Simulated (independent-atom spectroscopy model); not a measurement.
**X-ray reflectivity of MgO / Si**

Calculated: specular X-ray reflectivity by Parratt recursion with Névot-Croce roughness and Henke factors; no beam divergence or background; θ is the grazing angle of incidence, not 2θ. Photon energy 8047.8 eV; layers from the top.

```
layer  density (g/cm³)  thickness (nm)  roughness of its top (nm)
  MgO             3.23            1.77                       0.14
   Si             2.33       substrate                       0.43
```

(θ (°), log₁₀ R): (0.100, -0.01), (0.150, -0.01), (0.200, -0.03), (0.250, -0.80), (0.300, -1.32), (0.350, -1.65), (0.400, -1.91), (0.450, -2.11), (0.500, -2.29), (0.550, -2.44), (0.600, -2.58), (0.650, -2.70), (0.700, -2.81), (0.750, -2.92), (0.800, -3.01), (0.850, -3.11), (0.900, -3.20), (0.950, -3.28), (1.000, -3.37), (1.050, -3.45), (1.100, -3.53), (1.150, -3.61), (1.200, -3.69), (1.250, -3.76), (1.300, -3.84), (1.350, -3.91), (1.400, -3.99), (1.450, -4.06), (1.500, -4.14), (1.550, -4.21), (1.600, -4.28), (1.650, -4.35), (1.700, -4.43), (1.750, -4.50), (1.800, -4.57), (1.850, -4.64), (1.900, -4.70), (1.950, -4.77), (2.000, -4.83), (2.050, -4.89), (2.100, -4.95), (2.150, -5.01), (2.200, -5.06), (2.250, -5.11), (2.300, -5.16), (2.350, -5.20), (2.400, -5.24), (2.450, -5.28), (2.500, -5.32), (2.550, -5.35)

The reflectivity stays below one half from 0.25° on. Away from its ends the grid shows no minima deeper than 0.02 in log₁₀ R, and log₁₀ R is -5.4 at 2.55°.
